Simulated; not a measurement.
ZnS in space group R3m (No. 160; Pearson symbol hR10) at seven volumes, PBE (plane waves, PAW), shape and atoms relaxed at each. One row is withheld.

```csv
V (Å³/atom),P (GPa),gap on the k-mesh (eV)
18.364,8.04,2.48
18.970,4.91,2.34
19.575,?,?
20.180,0.00,2.06
20.786,-1.92,1.94
21.391,-3.55,1.82
21.997,-4.93,1.70
```

Problem. Fit the shown pressures and predict the withheld one.

Solution. P = (3/2)B₀(x^(7/2) − x^(5/2))[1 + (3/4)(B′ − 4)(x − 1)] with x = (V₀/V)^(2/3). Least squares on the six rows gives V₀ = 20.180 Å³/atom, B₀ = 69.2 GPa, B′ = 4.42. At V = 19.575, x = 1.0205 and P = 2.25 GPa. The run itself gave 2.25 GPa.

Problem. Do the same for the gap.

Solution. A parabola in y = ln(V/V₀) gives E_g = 2.07 + (-4.3)y + (1)y² eV; at y = -0.0304 that is 2.20 eV. The run gave 2.20 eV.

The workflow started from a Materials Project entry (that database holds measured and hypothetical structures alike); the Crystallography Open Database files this formula in space group No. 160, but the cells were not matched. It is not the phase usual at ambient conditions (space group No. 186, 216). Symmetry was held in the PBE relaxation; whether a distortion lowers the energy is not shown.

Potentials: the later of the program's two PAW sets.
